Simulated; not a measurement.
Ta$_{2}$O$_{5}$ in space group C2/c (No. 15; Ta on 8f, O on 8f, O on 8f, O on 4e) at seven volumes, r²SCAN (plane waves, PAW), shape and atoms relaxed at each. One row is withheld.

```json
[
 {"V (Å³/atom)": "10.890", "P (GPa)": "14.69", "gap on the k-mesh (eV)": "3.98"},
 {"V (Å³/atom)": "11.249", "P (GPa)": "8.96", "gap on the k-mesh (eV)": "3.91"},
 {"V (Å³/atom)": "11.608", "P (GPa)": "4.13", "gap on the k-mesh (eV)": "3.81"},
 {"V (Å³/atom)": "11.967", "P (GPa)": "0.00", "gap on the k-mesh (eV)": "3.70"},
 {"V (Å³/atom)": "12.326", "P (GPa)": "-3.70", "gap on the k-mesh (eV)": "3.59"},
 {"V (Å³/atom)": "12.685", "P (GPa)": "-7.05", "gap on the k-mesh (eV)": "3.45"},
 {"V (Å³/atom)": "13.044", "P (GPa)": "?", "gap on the k-mesh (eV)": "?"}
]
```

Q: Fit the shown pressures and predict the withheld one.

A: P = (3/2)B₀(x^(7/2) − x^(5/2))[1 + (3/4)(B′ − 4)(x − 1)] with x = (V₀/V)^(2/3). Least squares on the six rows gives V₀ = 11.961 Å³/atom, B₀ = 132 GPa, B′ = 3.59. At V = 13.044, x = 0.9439 and P = -9.79 GPa. The run itself gave -10.08 GPa.

Q: Do the same for the gap.

A: A parabola in y = ln(V/V₀) gives E_g = 3.71 + (-3.8)y + (-9)y² eV; at y = 0.0867 that is 3.31 eV. The run gave 3.33 eV.

The start of the workflow was typed in or built on a structure type; neither database checked (COD, Materials Project) lists it. COD files the formula under space group No. 49, so this cell is another polymorph or a model. Whether it is the stable phase at ambient conditions was not checked. The cell was relaxed with r²SCAN under the symmetry of its start; whether a distortion lowers the energy is not shown. The run is not spin-polarised. Spin–orbit coupling is left out wherever it is not named.

Potentials: the earlier of the program's two PAW sets. The files were generated under PBE; for other functionals the program regenerates the frozen cores, and for LDA and PBEsol the local potential too.
